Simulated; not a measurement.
### Question
Name crystals whose computed values (r²SCAN in a plane-wave PAW code) fall in these windows: Θ_D (K) 610 to 800; G_Hill (GPa) 100 to 140; B₀ by P(V) fit (GPa) 150 to 180.

### Answer


```json
[
 {"crystal": "CoP3, Im-3 (Co on 8c, P on 24g)", "Θ_D (K)": "735", "G_Hill (GPa)": "131", "B₀ by P(V) fit (GPa)": "157"},
 {"crystal": "Mg2ZnO3, P-3m1 (Mg on 2d, Zn on 1a, O on 2d, O on 1b)", "Θ_D (K)": "732", "G_Hill (GPa)": "104", "B₀ by P(V) fit (GPa)": "175"},
 {"crystal": "Ti2GeC, P6_3/mmc (Ti on 4f, Ge on 2d, C on 2a)", "Θ_D (K)": "632", "G_Hill (GPa)": "116", "B₀ by P(V) fit (GPa)": "166"}
]
```
Others may fit too.

Standing as an ambient phase not checked: CoP3, Im-3 (Co on 8c, P on 24g); Mg2ZnO3, P-3m1 (Mg on 2d, Zn on 1a, O on 2d, O on 1b); Ti2GeC, P6_3/mmc (Ti on 4f, Ge on 2d, C on 2a). Perhaps ordered models of mixed-site phases: Mg2ZnO3, P-3m1 (Mg on 2d, Zn on 1a, O on 2d, O on 1b). All cells were relaxed under the symmetry of their starts (and spin orders); stability against distortions was not tested throughout. Rows with no word on spin ran without spin polarisation. Scalar-relativistic: spin–orbit coupling is off unless named, which matters more the heavier the elements.

Potentials: the later of the program's two PAW sets.
